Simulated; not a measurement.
MgAl2O4 (spinel, Fd-3m) at seven volumes, DFT-LDA with PAW potentials, atoms relaxed at each with the cubic cell held fixed. One row is withheld.

| V (Å³/atom) | P (GPa) | gap on the k-mesh (eV) |
|---|---|---|
| 8.393 | ? | ? |
| 8.669 | 14.20 | 6.15 |
| 8.946 | 6.55 | 5.83 |
| 9.223 | -0.02 | 5.52 |
| 9.499 | -5.66 | 5.24 |
| 9.776 | -10.51 | 4.96 |
| 10.053 | -14.68 | 4.71 |

Q: Fit the shown pressures and predict the withheld one.

A: P = (3/2)B₀(x^(7/2) − x^(5/2))[1 + (3/4)(B′ − 4)(x − 1)] with x = (V₀/V)^(2/3). Least squares on the six rows gives V₀ = 9.222 Å³/atom, B₀ = 203 GPa, B′ = 4.06. At V = 8.393, x = 1.0648 and P = 23.16 GPa. The run itself gave 23.12 GPa.

Q: Do the same for the gap.

A: A parabola in y = ln(V/V₀) gives E_g = 5.52 + (-9.9)y + (5)y² eV; at y = -0.0942 that is 6.49 eV. The run gave 6.49 eV.

The cell was relaxed with LDA under the symmetry of its start; phonons on a q-mesh show no instability.

Potentials: the later of the program's two PAW sets.
